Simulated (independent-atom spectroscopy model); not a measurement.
Line intensities are computed for a thin foil, without absorption or detector efficiency. Only a fixed set of main lines is modelled (Kα, Kβ; from Sc Lℓ, Lη, Lα, Lβ1-4,6,15, Lγ1-3; from Gd Mα and Mβ, which are rough), and Siegbahn partners within 80 eV are merged at their weighted mean. Lines under 0.5 % are left out. Conditions: 120 keV beam, spectrum up to 40 keV.

Question: Every element of the compound shows at least one peak. Which elements are present, and in what ratio?

```
energy (keV)  relative intensity
       2.422                78.7
       2.525                40.1
       3.188                 3.8
       3.437                 1.2
       3.604               100.0
       3.844                43.6
       3.915                16.7
       3.954                 3.3
       3.980                0.78
       4.101                12.6
       4.331                 1.1
       4.349                 5.6
       4.465                85.6
       4.600                 3.4
       4.827                38.0
       4.897                14.9
       4.994                0.74
       5.157                13.5
       5.531                 6.1
       5.804                 3.4
       9.419                 2.2
      10.731                 4.3
      10.839                37.6
      12.480                0.56
      12.691                 1.8
      12.976                 8.1
      13.024                14.1
      13.211                 2.0
      15.248                 2.9
      15.709                0.55
      26.111                 6.8
      26.359                12.8
      29.710                 3.6
      30.393                0.70
      31.817                 4.6
      32.194                 8.5
      36.353                 2.5
      37.257                0.53
```

In this model the signal per atom, relative to the largest, is 1.00 for the peak at 2.422, 0.635 for the peak at 3.604, 0.544 for the peak at 4.465.

Answer: Ba₂BiSb₂. Assignments: 2.422 Bi Mα1,2, 2.525 Bi Mβ, 3.188 Sb Lℓ, 3.437 Sb Lη, 3.604 Sb Lα1,2, 3.844 Sb Lβ1, 3.915 Sb Lβ3,4, 3.954 Ba Lℓ, 3.980 Sb Lβ6, 4.101 Sb Lβ2,15, 4.331 Ba Lη, 4.349 Sb Lγ1, 4.465 Ba Lα1,2, 4.600 Sb Lγ2,3, 4.827 Ba Lβ1, 4.897 Ba Lβ3,4, 4.994 Ba Lβ6, 5.157 Ba Lβ2,15, 5.531 Ba Lγ1, 5.804 Ba Lγ2,3, 9.419 Bi Lℓ, 10.731 Bi Lα2, 10.839 Bi Lα1, 12.480 Bi Lβ6, 12.691 Bi Lβ4, 12.976 Bi Lβ2,15, 13.024 Bi Lβ1, 13.211 Bi Lβ3, 15.248 Bi Lγ1, 15.709 Bi Lγ3, 26.111 Sb Kα2, 26.359 Sb Kα1, 29.710 Sb Kβ1,3, 30.393 Sb Kβ2, 31.817 Ba Kα2, 32.194 Ba Kα1, 36.353 Ba Kβ1,3, 37.257 Ba Kβ2. Intensity over signal per atom gives Bi 78.7/1.00 ≈ 79, Sb 100.0/0.635 ≈ 160, Ba 85.6/0.544 ≈ 160, in the ratio 1 : 2 : 2.
